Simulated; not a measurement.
BiClO:
Space group P4/nmm, origin choice 1 (No. 129); a = 3.851 Å, b = 3.851 Å, c = 7.168 Å, α = 90.00°, β = 90.00°, γ = 90.00°

```tsv
atom	site	symmetry	x	y	z
Bi	2c	4mm	0.5000	0.0000	0.1747
Cl	2c	4mm	0.0000	0.5000	0.3552
O	2a	-4m2	0.0000	0.0000	0.0000
```

This is the LDA-relaxed structure.

Task: All from plane-wave PAW LDA, unless another level is named. Estimate the electronic dielectric constant ε∞ (DFPT).

Result: 6.84 (xx = yy), 5.56 (zz).

Task: Predict the Born charges (a third of the trace).

Result: Bi +4.85, Cl -1.89, O -2.95 e.

The workflow started from a Materials Project entry (that database holds measured and hypothetical structures alike); the Crystallography Open Database files this formula in space group No. 129, but the cells were not matched. Whether it is the stable phase at ambient conditions was not checked. Symmetry was held in the LDA relaxation; phonons on a q-mesh show no instability. A crystal of weakly bound layers computed without a dispersion correction: the cell and the soft elastic constants depend strongly on that. Scalar-relativistic: spin–orbit coupling is off unless named, which matters more the heavier the elements.

Potentials: the later of the program's two PAW sets.
